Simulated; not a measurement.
From formation energies to a reaction energy: Rb6Zn

Theory: DFT PBE, scalar-relativistic, plane waves, PAW. Settings: cutoff 420 eV, Γ-centred meshes spaced at most about 0.3 Å⁻¹, and about 0.25 Å⁻¹ or finer for metals (2π included), Gaussian smearing. No spin polarisation.

Formation energies are uncorrected and refer to the elements' standard structures at the same level.

These are static total energies at zero pressure. Zn atoms have no neighbour within bonding distance in Rb6Zn Pm-3m, so such a cell has in effect fallen apart.

A trial structure of Rb6Zn (reached from: SmB6 type (Pm-3m); relaxed: space group Pm-3m (No. 221), a = 11.346 Å) has a formation energy of 0.399 eV/atom. At its composition the lowest mixture among the elements and 2 reference phases computed alike (others may be missing) consists of these:

```tsv
phase	source	ΔE_f (eV/atom)
Rb (solid)	element	-0.002
RbZn13 (Fm-3c)	Materials Project	-0.056
```

The lowest database cell of Rb (-0.002) lies slightly below the reference, hence the non-zero entry.

Question: Write the balanced decomposition and find its energy per atom, per formula unit and per mole of formula units.

Answer: Balancing Rb and Zn gives 13 Rb6Zn → 77 Rb + RbZn13. The left side holds 91 atoms, and the products take 77/91 (Rb) and 14/91 (RbZn13) of them. The mixture therefore lies at 77/91 × (-0.002) + 14/91 × (-0.056) = -0.010 eV/atom. The reaction energy is -0.010 − (0.399) = -0.409 eV/atom. Times 7 atoms that is -2.863 eV per Rb6Zn, and times 96.485 it is -276 kJ per mole of Rb6Zn. Decomposition is downhill, so the trial structure is unstable against this mixture.
